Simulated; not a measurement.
Relaxed PbS (rock salt):

```xyz
4
Lattice="0.0000 5.9027 5.9027 2.9514 2.9514 5.9027 2.9514 2.9514 0.0000" Properties=species:S:1:pos:R:3 pbc="T T T"
Pb     2.9514     2.9514     2.9514
Pb     2.9514     5.9027     5.9027
S      0.0000     0.0000     0.0000
S      2.9514     5.9027     2.9514
```

A phonon eigenvector at X = (0.5, 0.5, 0.0) is frozen into this cell: atom i moves by Q times the vector below, so Q is the largest atomic displacement, in Å. The cell is held. It is one choice among 2 degenerate patterns. (q is in reciprocal vectors of the primitive cell; the cell shown is doubled to hold the pattern.)

```csv
atom,x,y,z
Pb1,0.000,1.000,0.000
Pb2,0.000,-1.000,0.000
S3,0.000,-0.426,0.000
S4,0.000,0.426,0.000
```

All values below come from PBEsol (plane waves to 420 eV, PAW, scalar-relativistic). k mesh 10×10×10 (Γ-centred), Fermi-Dirac smearing 0.05 eV. Energies are smeared free energies. PbS was relaxed with its symmetry unable to fall. Spin-orbit coupling is left out, though Pb is heavy. The relaxation of PbS began in P3_121 and ended in this group. The zero of ΔE is the undisplaced structure.

```json
[
 {"Q (Å)": "-0.1000", "ΔE (meV/cell)": "13.5"},
 {"Q (Å)": "-0.0833", "ΔE (meV/cell)": "9.3"},
 {"Q (Å)": "-0.0667", "ΔE (meV/cell)": "withheld"},
 {"Q (Å)": "-0.0500", "ΔE (meV/cell)": "3.3"},
 {"Q (Å)": "-0.0333", "ΔE (meV/cell)": "1.5"},
 {"Q (Å)": "-0.0167", "ΔE (meV/cell)": "0.4"},
 {"Q (Å)": "0.0000", "ΔE (meV/cell)": "0.0"},
 {"Q (Å)": "0.0167", "ΔE (meV/cell)": "0.4"},
 {"Q (Å)": "0.0333", "ΔE (meV/cell)": "1.5"},
 {"Q (Å)": "0.0500", "ΔE (meV/cell)": "3.3"},
 {"Q (Å)": "0.0667", "ΔE (meV/cell)": "withheld"},
 {"Q (Å)": "0.0833", "ΔE (meV/cell)": "9.3"},
 {"Q (Å)": "0.1000", "ΔE (meV/cell)": "13.5"}
]
```

Problem. Fit an even polynomial form (powers 2, 4) to the given rows and predict ΔE at Q = -0.0667.

Solution. Least squares on the 11 given rows: ΔE = (1320)·Q² + (2981)·Q⁴, in meV/cell with Q in Å; root-mean-square residual 0.02 meV/cell. At -0.0667 the fit gives 5.9 meV/cell; the calculation gives 6.0 meV/cell, so the two agree to about the last printed digit. Energies rounded to 0.1 meV fix the quartic coefficient only loosely. The quadratic term alone would give 5.9 meV/cell.

(A displaced cell: forces are minus the slopes of the energy, force constants its curvatures, and phonons follow from these.)
